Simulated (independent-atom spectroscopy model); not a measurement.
Calculated for a thin film: kinematic factor at the mean atomic weight, Rutherford cross section in the laboratory frame with L'Ecuyer screening, area = atoms × cross section. Energy loss, isotope splitting and nuclear resonances are left out, resolution is ideal, and atoms about as light as the ion give no peak. Conditions: 0.3 MeV ¹H ions, scattering angle 170°.

Q: Which composition gives this spectrum?

| energy (keV) | relative intensity |
| --- | --- |
| 233.6 | 61.7 |
| 263.7 | 62.1 |
| 280.3 | 100.0 |

In this model the signal per atom, relative to the largest, is 0.0881 for the peak at 233.6, 0.310 for the peak at 263.7, 1.00 for the peak at 280.3.

A. CoP₂O₇
B. CoP₃O₉
C. Co₃P₂O₈
D. Co₂PO₅

A: A. Assignments: 233.6 O, 263.7 P, 280.3 Co. Intensity over signal per atom gives O 61.7/0.0881 ≈ 700, P 62.1/0.310 ≈ 200, Co 100.0/1.00 ≈ 100, in the ratio 7 : 2 : 1.
